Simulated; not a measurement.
# Formation energy of AcSi₂ in the AlB2-type structure

Method: PBE, scalar-relativistic; no spin polarisation; PAW, 600 eV, Γ-centred 10×10×8 mesh, 0.05 eV Gaussian smearing. The datasets are the program's generated set soft_2.

The start was a prototype's sites filled with these elements, not a measured cell.

It takes space group P6/mmm (No. 191, hexagonal). Conventional cell: a = 4.219 Å, b = 4.219 Å, c = 4.611 Å, α = 90.00°, β = 90.00°, γ = 120.00°. Around Ac (site symmetry 6/mmm) lie 12 Si at 3.35 Å. Around Si (site symmetry -6m2) lie 3 Si at 2.44 Å. (Shells end 15 % past the nearest neighbour.)

The elements were computed in their standard states with the same datasets, cutoff and functional (metals past bismuth relaxed, though not below 94.5 % of their measured volumes, the rest of the way estimated from pressure and bulk modulus). Total energies depend on the potentials used, so only differences within one code and one set of settings carry meaning.

Energy of the relaxed cell (3 atoms, smearing extrapolated to zero): -17307.796 eV. Elements, in eV/atom: Ac -16034.583, Si -635.810.

Q: What is the formation energy?

A: [-17307.796 − (1 × -16034.583 + 2 × -635.810)] / 3 = -0.53 eV/atom, or -51 kJ per mole of atoms.

The value is for 0 K, without zero-point energy. A negative value shows stability against the elements alone, not against other compounds or structures.

With 29 valence electrons in the calculation's cell and no magnetic order, the bands, two electrons each, can't all be full or empty: band theory demands a metal.

Spin–orbit coupling, which matters for such heavy elements, is left out. Spin polarisation wasn't tried.

Wall-clock times with 3 atoms in the input, where recorded: PBE fixed-volume relaxation (7 runs), 7.7 to 10 s each; PBE single point, 20 s. They ran on 2 threads of Intel Xeon 6975P-C (Granite Rapids). Launch command: `dft run input.yaml --threads 2 --pin off --max-ram 3072MiB --backend cpu --events-out ev --progress --plain --runs-dir out`. Each time covers all that its run computed. The hosts were shared with other jobs. The program was a development build.
